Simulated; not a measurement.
Bi2TeSe2:
```
CELL_PARAMETERS angstrom
      2.14080     1.23599    10.51905
     -2.14080     1.23599    10.51905
      0.00000    -2.47198    10.51905
ATOMIC_POSITIONS crystal
  Bi 0.40109 0.40109 0.40109
  Bi 0.59891 0.59891 0.59891
  Te 0.00000 0.00000 0.00000
  Se 0.78220 0.78220 0.78220
  Se 0.21780 0.21780 0.21780
```

This is the PBE-relaxed structure. x, y and z are the axes in which the lattice vectors are written.

All from plane-wave PAW PBE, unless another level is named. Estimate the formation energy from the elements (no fitted shifts).

-0.31 eV/atom.

Next, the hole effective mass?

0.48, 0.96, 1.5 mₑ (principal values).

Give the electron effective mass.

0.091, 0.091, 2.6 mₑ (principal values).

And the valence-band maximum?

off the standard path, at k = (0.339, 0.448, 0.448).

Next, the weight of the conduction-edge state by species (Voronoi cells)?

Bi 65 %, Te 18 %, Se 17 %.

Give the conduction-band minimum.

at Γ.

Space group R-3m. The workflow started from a Materials Project entry (that database holds measured and hypothetical structures alike); the Crystallography Open Database files this formula in space group No. 166, but the cells were not matched. Its standing as an ambient phase is unchecked. Symmetry was held in the PBE relaxation; its stability against distortions is not shown here. A crystal of weakly bound layers computed without a dispersion correction: the cell and the soft elastic constants depend strongly on that. The references are the lowest solids computed at this level, not always the standard phases. Spin–orbit coupling is left out wherever it is not named.

Potentials: the later of the program's two PAW sets.

Edges and masses are those of Kohn–Sham bands, whose gap is no quasiparticle gap.
